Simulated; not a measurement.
BeCl₂ in space group Ibam (No. 72; Be on 4a, Cl on 8j), plane-wave PAW LDA. The conduction-band minimum lies at Γ, with 1 equivalent valley. Second derivatives d²E/dk² of the lowest band at one valley (eV·Å²), along Cartesian directions:

```csv
direction,d²E/dk²
[100],13.03
[010],11.63
[001],14.28
[110],12.33
[101],13.65
[011],12.96
```

**Question.** Find the principal effective masses, the density-of-states mass and the conductivity mass.

**Answer.** Off-diagonal terms follow from H_xy = H[110] − (H_xx + H_yy)/2, and m*/mₑ = 7.620 eV·Å² over each eigenvalue: 0.53, 0.58, 0.66. One valley's DOS mass (m₁m₂m₃)^(1/3) = 0.59, conductivity mass 3/(Σ 1/mᵢ) = 0.59 mₑ.

**Question.** What effective density of states Nc follows at 300 K for parabolic valleys?

**Answer.** Nc = 2.509e19 × 1 × (0.59)^(3/2) ≈ 1.1e19 cm⁻³.

The workflow started from a Materials Project entry (that database holds measured and hypothetical structures alike); the Crystallography Open Database files this formula in space group No. 72, but the cells were not matched. Whether it is the stable phase at ambient conditions was not checked. The cell was relaxed with LDA under the symmetry of its start; its stability against distortions is not shown here. A crystal of weakly bound chains computed without a dispersion correction: the cell and the soft elastic constants depend strongly on that.

Potentials: the later of the program's two PAW sets.

Edges and masses are those of Kohn–Sham bands, whose gap is no quasiparticle gap.
